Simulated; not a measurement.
## From formation energies to a reaction energy: Al2Ni3

Computed with an electronic-structure code, DFT PBE, scalar-relativistic, plane waves, PAW. All cells share a 420 eV cutoff and Γ-centred k meshes spaced at most about 0.3 Å⁻¹ (about 0.25 or finer for metals, 2π included). Spin is collinear in cells that carry moments; the others ran without spin or lost their moments.

Energies over the elements count from the elements' standard structures at the same level, with no fitted energy shifts.

All energies are static (0 K, no zero-point motion). The magnetic state reached may not be the lowest.

A trial structure of Al2Ni3 (reached from: Al and Ni ordered on fcc sites; relaxed: space group R-3m (No. 166), a = 2.678 Å, c = 30.298 Å) has a formation energy of -0.097 eV/atom. At its composition the lowest mixture among the elements and 7 reference phases computed alike (others may be missing) consists of these:

```json
{"phase": "Al3Ni5 (Cmmm)", "source": "Materials Project", "ΔE_f (eV/atom)": "-0.562"}
{"phase": "AlNi (P4/mmm)", "source": "Materials Project", "ΔE_f (eV/atom)": "-0.653"}
```

Question: Write the balanced decomposition and find its energy per atom, per formula unit and per mole of formula units.

Answer: Balancing Al and Ni gives 2 Al2Ni3 → Al3Ni5 + AlNi. The left side holds 10 atoms, and the products take 8/10 (Al3Ni5) and 2/10 (AlNi) of them. The mixture therefore lies at 8/10 × (-0.562) + 2/10 × (-0.653) = -0.580 eV/atom. The reaction energy is -0.580 − (-0.097) = -0.483 eV/atom. Times 5 atoms that is -2.415 eV per Al2Ni3, and times 96.485 it is -233 kJ per mole of Al2Ni3. Decomposition is downhill, so the trial structure is unstable against this mixture.
